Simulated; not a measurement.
hypothetical TeO2 (fluorite), conventional cell a = 5.324 Å, b = 5.324 Å, c = 5.324 Å, α = 90.00°, β = 90.00°, γ = 90.00°. The calculation uses the primitive cell of 3 atoms, to which meshes and values per cell refer.

E(V) scan at fixed shape, V₀ the volume above. Symmetry pins the atoms to their sites.

Level of theory: PBEsol (plane waves to 420 eV, PAW, scalar-relativistic). k mesh 11×11×11 (Γ-centred), Fermi-Dirac smearing 0.05 eV. Energies are smeared free energies. Spin-orbit coupling is left out, though Te is heavy. TeO2 was placed on the fluorite prototype; in this space group it isn't among the measured cells at hand, so it is a hypothetical phase, unless it forms under other conditions; the measured ambient cells at hand have space group No. 19 or 61 or 92. TeO2 was relaxed with its symmetry unable to fall. ΔE is measured from the relaxed starting cell.

**Question.** Predict the ΔE (kJ/mol of atoms) at V/V₀ = 0.940, 0.950, 0.960, 1.020, 1.050, 1.060.

**Answer.** 
```csv
V/V₀,ΔE (kJ/mol of atoms)
0.940,2.70
0.950,1.84
0.960,1.16
1.020,0.26
1.050,1.53
1.060,2.17
```

(A scan under strain: stresses follow from slopes of the energy per volume, elastic moduli from its curvatures.)
